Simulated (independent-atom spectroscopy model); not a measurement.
X-ray reflectivity of Si₃N₄ / InSb / TiN / Si

Simulated: specular X-ray reflectivity by Parratt recursion with Névot-Croce roughness and Henke factors; no beam divergence or background; θ is the grazing angle of incidence, not 2θ. Photon energy 8047.8 eV; layers from the top.

```csv
layer,density (g/cm³),thickness (nm),roughness of its top (nm)
Si₃N₄,2.78,39.3,0.71
InSb,4.95,4.47,0.87
TiN,5.19,2.04,0.37
Si,2.33,substrate,0.21
```

(θ (°), log₁₀ R): (0.070, 0.00), (0.090, -0.01), (0.110, -0.01), (0.130, -0.01), (0.150, -0.01), (0.170, -0.01), (0.190, -0.02), (0.210, -0.02), (0.230, -0.04), (0.250, -0.19), (0.270, -0.50), (0.290, -0.53), (0.310, -2.08), (0.330, -0.86), (0.350, -0.88), (0.370, -1.62), (0.390, -1.79), (0.410, -1.26), (0.430, -1.37), (0.450, -2.09), (0.470, -2.48), (0.490, -1.79), (0.510, -1.79), (0.530, -2.30), (0.550, -4.33), (0.570, -2.44), (0.590, -2.25), (0.610, -2.56), (0.630, -3.78), (0.650, -3.04), (0.670, -2.67), (0.690, -2.87), (0.710, -3.88), (0.730, -3.36), (0.750, -2.85), (0.770, -2.89), (0.790, -3.50), (0.810, -4.12), (0.830, -3.07), (0.850, -2.87), (0.870, -3.06), (0.890, -3.79), (0.910, -3.60), (0.930, -3.07), (0.950, -2.99), (0.970, -3.26), (0.990, -3.89), (1.010, -3.56), (1.030, -3.20), (1.050, -3.20), (1.070, -3.53), (1.090, -4.09), (1.110, -3.69), (1.130, -3.41), (1.150, -3.48), (1.170, -3.90), (1.190, -4.36), (1.210, -3.86), (1.230, -3.66), (1.250, -3.81)

The reflectivity stays below one half from 0.27° on. Away from its ends the grid shows 11 minima deeper than 0.02 in log₁₀ R, and log₁₀ R is -3.8 at 1.25°.
